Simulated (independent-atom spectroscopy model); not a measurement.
Model calculation of the refractive index n = 1 − δ + i β from Henke atomic scattering factors, independent atoms; the tables cover 30 eV to 30 keV.

The intended calculation: LaIn₂, density 7.17 g/cm³, photon energy 6403.8 eV.

Q: This was typed. What does the program do?

```yaml
formula: LaIn2
density: -7.17   # g/cm3
photon_energy: 6403.8   # eV
```

A: It refuses the input: density must be positive. The density has a minus sign. The sound input gives δ = 2.909e-05 and β = 5.598e-06.
